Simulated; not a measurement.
Unnamed-code input:

Unnamed-code input:
```yaml
crystal:
  lattice:
    - [0.0, 2.0035500413, 2.0035500413]
    - [2.0035500413, 0.0, 2.0035500413]
    - [2.0035500413, 2.0035500413, 0.0]
  atoms:
    - { symbol: Li, position: [0.0, 0.0, 0.0] }
    - { symbol: H, position: [0.5, 0.5, 0.5] }
kpoints:
  mp_grid: { grid: [12, 12, 12] }
basis: { xc_grid: 2 }
hamiltonian:
  xc: pbe
  pseudopotentials: { kind: paw }
scf:
  occupations: { method: gaussian, width: 0.01 }
relax:
  f_tol: 0.01
  max_steps: 60
  cell: { stress_tol: 0.03 }
output: { eigenvalues: true }
```

Output (shortened):

```
Relaxation: its limit of steps is 60 (relax.max_steps)
Pseudopotentials: kind: paw
Pseudopotential: Li, paw, valence charge 3
Pseudopotential: H, paw, valence charge 1
Functional definition: PBE
Crystal: 2 atoms, lattice volume = 16.085 Å³
Basis set: ecut = 420 eV, 331 PW (Γ), exchange–correlation on 40×40×40 points (8 copies of the dense FFT grid, shifted against one another)
Bands: 6, of which v1, the nominal top of the filled ones, is band 2 counted from 1 (1 counted from 0)
Symmetry: 48 space group operations
Space group: Fm-3m (ITA 225), of the structure as read, at distance tolerance 2.5e-5 Å
k-points: 72 of 1728
Initial wavefunctions: pseudopotential atomic-orbital guess
Eigensolver: davidson
Functional: x = pbe(κ = 0.804, μ = 0.2195149727645171), c = pbe(β = 0.06672455060314922)
SCF iter   1: F=—  HF=-221.391692 eV  |F-HF|=—  |Δ(HF+E_count)|=         —  Δρ=9.27e-4  dr2=6.30e-5  ethr=1.77e-3  ⟨swp⟩=5.3  Hψ=3544  notcnv=0
all-band conjugate gradients solve this SCF's bands
preconditioner: auto → none
SCF iter   2: F=—  HF=-221.391742 eV  |F-HF|=—  |Δ(HF+E_count)|=   4.99e-5  Δρ=4.23e-4  dr2=1.23e-5  ethr=1.58e-6  ⟨swp⟩=2.3  Hψ=1324  notcnv=0
SCF iter   3: F=—  HF=-221.391765 eV  |F-HF|=—  |Δ(HF+E_count)|=   2.29e-5  Δρ=5.63e-5  dr2=4.54e-7  ethr=3.09e-7  ⟨swp⟩=2.0  Hψ=738  notcnv=0
iter 4 did not close the SCF: its close was put off for the readings that it lacked (scf_convergence_deferred on its scf_iter line)
SCF iter   4: F=-221.391765 eV  HF=-221.391765 eV  |F-HF|=5.62e-8  |Δ(HF+E_count)|=   4.22e-7  Δρ=2.70e-5  dr2=9.53e-8  ethr=1.13e-8  ⟨swp⟩=2.0  Hψ=504  notcnv=0
iter 5 did not close the SCF: its close was put off for the readings that it lacked (scf_convergence_deferred on its scf_iter line)
SCF iter   5: F=-221.391765 eV  HF=-221.391765 eV  |F-HF|=2.87e-9  |Δ(HF+E_count)|=   3.83e-8  Δρ=6.18e-6  dr2=4.88e-9  ethr=2.38e-9  ⟨swp⟩=1.1  Hψ=441  notcnv=0
SCF iter   6: F=-221.391765 eV  HF=-221.391765 eV  |F-HF|=2.14e-11  |Δ(HF+E_count)|=   1.98e-9  Δρ=5.31e-7  dr2=3.53e-11  ethr=1.22e-10  ⟨swp⟩=1.9  Hψ=1195  notcnv=0
SCF 1 converged in 6 iterations: F = -221.391765 eV  dr2 = 3.53e-11
relax step   1: F+E_penalty+E_count = -221.39176539 eV  Δ(F+E_penalty+E_count) = +0.000e0 eV  max|allowed force component| = 0.0 eV/Å  Δτ_max = 0.0000 Å  P = -0.002 GPa  Ω = 16.085 Å³  (6 SCF iters, dr2 threshold 1.00e-7 eV, accepted)
Crystal: 2 atoms, lattice volume = 16.085 Å³
Initial density: handed on by an earlier stage of this run
Initial wavefunctions: pseudopotential atomic-orbital guess (no wavefunctions were taken with the density)
iter 1 solved again at ethr=1.72e-9 eV; its pass at ethr=3.10e-3 eV (dr2=6.88e-8 eV) is discarded
SCF iter   1: F=—  HF=-221.391776 eV  |F-HF|=—  |Δ(HF+E_count)|=         —  Δρ=9.34e-7  dr2=7.65e-11  ethr=1.72e-9  ⟨swp⟩=2.9  Hψ=4776  notcnv=0
preconditioner: auto → none
SCF iter   2: F=—  HF=-221.391765 eV  |F-HF|=—  |Δ(HF+E_count)|=   1.02e-5  Δρ=1.01e-6  dr2=1.25e-10  ethr=1.91e-12  ⟨swp⟩=2.9  Hψ=641  notcnv=0
SCF iter   3: F=—  HF=-221.391765 eV  |F-HF|=—  |Δ(HF+E_count)|=  4.41e-12  Δρ=7.04e-7  dr2=5.96e-11  ethr=1.91e-12  ⟨swp⟩=1.0  Hψ=432  notcnv=0
SCF iter   4: F=-221.391765 eV  HF=-221.391765 eV  |F-HF|=3.10e-12  |Δ(HF+E_count)|=  8.19e-12  Δρ=1.88e-7  dr2=3.82e-12  ethr=1.00e-12  ⟨swp⟩=3.0  Hψ=1361  notcnv=0
SCF 2 converged in 4 iterations: F = -221.391765 eV  dr2 = 3.82e-12
relax step   2: F+E_penalty+E_count = -221.39176539 eV  Δ(F+E_penalty+E_count) = -5.599e-12 eV  max|allowed force component| = 0.0 eV/Å  Δτ_max = 0.0000 Å  P = -0.002 GPa  Ω = 16.085 Å³  stress off target by 2.23e-3 GPa  SCF on the basis re-selected at this cell (its energy is not comparable with the rows above)  (4 SCF iters)
basis re-selected at this cell: Δ(F+E_penalty+E_count) = -5.599e-12 eV, ΔP =  0.000 GPa vs the last step
the relaxation is at rest under the 48 symmetry operations that the run kept from its start: a minimum is not shown …
SCF converged after 4 iterations
Stability not checked (too_few_readings)
Free energy (F): -221.391765 eV
Harris-Foulkes:  -221.391765 eV  (|F-HF|=3.10e-12)
Internal energy: -221.391765 eV  (E = F + TS)
E sigma→0 (E₀):  -221.391765 eV
Fermi energy:    2.233907 eV
--- Per-component energies (eV) ---
  E_band       = -90.162790
  E_kinetic    = 35.999127
  E_local      = -124.562030  (includes V_loc(G=0)·N_el)
  E_nonlocal   = -31.729406
  E_hartree    = 34.809762
  E_xc         = -20.229839
  E_vxc        = -26.117153  (∫ρ·V_xc dr)
  E_paw        = -21.550979  (= ΣΔE_a)
  E_vpaw       = -13.371683  (= ΣTr[D̂ρ^β])
  E_aug_tail   = -0.001167  (compensation charges beyond the density's cutoff)
  E_ewald      = -94.127233
  E_smearing   =  0.000000  (= −TS)
  E_closure    = 0.000000  (closes the sum)
  Σ components = -221.391765   (vs F -221.391765, Δ=0.00e0)
  [band-id]    e_kinetic+e_local+e_nonlocal+2·e_hartree+e_vxc+e_vpaw+e_augmentation_tail = -90.162788   (vs E_band -90.162790, Δ=2.20e-6)
--- Forces (eV/Å), atoms counted from 1 ---
  atom   1  Li     0.00000000     0.00000000     0.00000000
  atom   2  H      0.00000000     0.00000000     0.00000000
  max |Σ_I F_I| component: 0.0 eV/Å
--- Stress (GPa, compression-positive) ---
       -0.002232       0.000000       0.000000
        0.000000      -0.002232       0.000000
        0.000000       0.000000      -0.002232
  P = ⅓ Tr σ = -0.0022 GPa (-0.022 kbar)
  The stress holds the Pulay correction. Without it, at fixed plane waves, as pw.x and ABINIT print it: P = -0.1209 GPa
  The stress includes an estimate of the error left by incomplete SCF convergence (largest component 0.0000 GPa).
--- Band table (eV; the first three rows and the last of 72) ---
  k-point 0: bands = ["-43.5259", "-4.7032", "16.8445", "18.6342", "18.6342", "18.6342"]
  k-point 1: bands = ["-43.5228", "-4.5799", "15.8071", "17.8716", "18.3490", "18.3490"]
  k-point 2: bands = ["-43.5142", "-4.2163", "13.2377", "16.7813", "17.8144", "17.8144"]
  k-point 71: bands = ["-43.4649", "0.5125", "6.0144", "6.0144", "12.5348", "18.3893"]
  band table: 6 of 6 bands, residual norms ≤ 1.0e-3 eV
--- Relaxed structure (1 steps of the walk, 1 accepted, 1 SCFs on fresh bases) ---
  F+E_penalty+E_count = -221.39176539 eV   max|allowed force component| = 0.0 eV/Å   (the final SCF, on the basis selected at the relaxed cell)
to start a new deck from the relaxed geometry:
  cell:  # Å, volume = 16.0854 Å³
    - [0.0, 2.0035500413, 2.0035500413]
    - [2.0035500413, 0.0, 2.0035500413]
    - [2.0035500413, 2.0035500413, 0.0]
  atoms:
    - { symbol: Li, position: [0.0, 0.0, 0.0] }
    - { symbol: H, position: [0.49999999999999994, 0.49999999999999994, 0.49999999999999994] }
```

Cost: very roughly 2.7 core-seconds on shared cores.

The cell was relaxed with PBE under the symmetry of its start.

Potentials: the later of the program's two PAW sets.

The unnamed code is a plane-wave DFT program.
